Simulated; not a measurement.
Input:

NiTe (NiAs type, space group No. 194), a = b = 4.0296 Å, c = 5.2904 Å, α = β = 90.00°, γ = 120.00°.

This is the PBE-relaxed structure.

### Question
All from PBE in a plane-wave PAW code, unless another level is named. Estimate the electronic character.

### Answer
metallic (no gap).

### Question
Predict the density of states at the Fermi level.

### Answer
0.62 states/eV per atom (mean over ±0.08 eV).

### Question
What about the formation energy from the elements (no fitted shifts)?

### Answer
-0.17 eV/atom.

Space group P6_3/mmc (NiAs type). The workflow started from an entry of the Crystallography Open Database (COD). Whether it is the stable phase at ambient conditions was not checked. The cell was relaxed with PBE under the symmetry of its start; its stability against distortions is not shown here. The workflow began spin-polarised and lost its moments. The references are the lowest solids computed at this level, not always the standard phases. Scalar-relativistic: spin–orbit coupling is off unless named, which matters more the heavier the elements.

Potentials: the later of the program's two PAW sets.
